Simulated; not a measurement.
Here is the system:

BaGaSnH (space group P3m1)

```
BaGaSnH
1.0
    4.54414     0.00000     0.00000
   -2.27207     3.93534     0.00000
    0.00000     0.00000     5.32118
Ba Ga Sn H
1 1 1 1
Direct
  0.33333   0.66667   0.99641
  0.00000   0.00000   0.41499
  0.66667   0.33333   0.53942
  0.00000   0.00000   0.09288
```

In this cell atom 1 (Ba, nearest neighbour H at 2.673 Å; its periodic images, 4.5 Å or more away, move with it) is moved by s towards the nearest neighbour, unit vector (-0.850, 0.491, 0.192); all other atoms and the cell stay fixed.

The numbers are results of r2SCAN+rVV10 (plane waves to 500 eV, PAW, scalar-relativistic), not measurements. k mesh 7×7×5 (Γ-centred), Fermi-Dirac smearing 0.05 eV. The energy includes the smearing's −TS. BaGaSnH was relaxed with its symmetry unable to fall. The zero of ΔE is the undisplaced structure.

The scan covers s from -0.800 to 0.800 Å in 11 points.

Problem. Is this a single well or a double well?

Solution. A single well with its minimum at or next to zero displacement.

Problem. Is the energy the same for displacements of ±0.800 Å, and if not, which side lies higher?

Solution. Not even: the positive side lies higher at ±0.800 Å. With its periodic images moving along, the atom's site symmetry in this cell is 3m..

Problem. What is the energy change at s = 0.800 Å?

Solution. 1879 meV/cell.

Problem. What is the force constant k = d²E/ds² of this move at s = 0?

Solution. 3.28 eV/Å².

(For displaced atoms, the force is minus the slope of the energy, and its curvature is a force constant, which sets phonon frequencies.)
